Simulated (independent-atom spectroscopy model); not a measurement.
Simulated ion backscattering from a thin film (Rutherford cross sections with L'Ecuyer screening, mean atomic weights, no energy loss or resonances); ideal resolution, and atoms about as light as the ion give no peak. Conditions: 0.2 MeV ¹H ions, scattering angle 120°.

**Question.** Which composition gives this spectrum?

| energy (keV) | relative intensity |
| --- | --- |
| 161.1 | 21.8 |
| 165.5 | 28.5 |
| 181.4 | 100.0 |

In this model the signal per atom, relative to the largest, is 0.218 for the peak at 161.1, 0.285 for the peak at 165.5, 1.00 for the peak at 181.4.

A. PNO
B. P₂N₂O
C. P₂N₃O
D. P₄N₆O

**Answer.** A. Assignments: 161.1 N, 165.5 O, 181.4 P. Intensity over signal per atom gives N 21.8/0.218 ≈ 100, O 28.5/0.285 ≈ 100, P 100.0/1.00 ≈ 100, in the ratio 1 : 1 : 1.
